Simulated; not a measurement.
Al5C3N in space group P6_3mc (No. 186; Pearson symbol hP18), DFT-PBEsol with PAW potentials, all energies at zero smearing, with the estimated change up to a 700 eV cutoff added, with one set of potentials and settings (totals compare only within such a set). Cell of 18 atoms (10 Al, 6 C, 2 N): -7488.904 eV.

```tsv
element	reference phase	E (eV/atom)
Al	Fm-3m, 1 atoms in the cell	-524.5507
C	P6_3/mmc, 4 atoms in the cell	-246.6950
N	P2_13, 8 atoms in the cell	-378.4882
```

Formation energy per atom, worked out: (-7488.904 − 10×(-524.5507) − 6×(-246.6950) − 2×(-378.4882))/18 = -0.347 eV/atom (-34 kJ per mol of atoms), at 0 K, without zero-point energy or fitted corrections.

The first step of the workflow began from a Materials Project structure, measured or hypothetical; the Crystallography Open Database files this formula in space group No. 186, but the cells were not matched. Its standing as an ambient phase is unchecked. The PBEsol relaxation kept the symmetry of its start; its stability against distortions is not shown here. The references are the lowest solids computed at this level, not always the standard phases (solids in place of the gases).

Potentials: the later of the program's two PAW sets.
